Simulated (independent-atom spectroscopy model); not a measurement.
**KAlMo₂O₈: microprobe k-ratios**

Material: KAlMo₂O₈, density 3.181 g/cm³ (from a DFT-relaxed cell). k-ratios are calculated against notional pure-element standards by Monte Carlo with 8000 tracks; absorption is included, secondary fluorescence is not, and H to Be give no line. Absorption of lines under 1 keV comes from tables that are poor there, so their k-ratios are uncertain by tens of per cent; lines near an edge of the matrix are ill-defined too.

Beam 20 keV at normal incidence, take-off angle 40°.

```csv
line,mass share (%),k-ratio,k / mass fraction,escaping fraction,mean depth (nm)
K Kα,10.1,0.0781,0.77,0.71,850
Al Kα,7.0,0.0454,0.65,0.52,920
Mo Lα,49.7,0.443,0.89,0.76,890
O Kα,33.2,0.0608,0.18,0.08,980
```

Run: 9.2 s of CPU time on 1 thread of Intel(R) Xeon(R) Processor @ 2.60GHz (shared host), peak memory 0.87 GiB. The time includes the standards where they had not yet been cached.
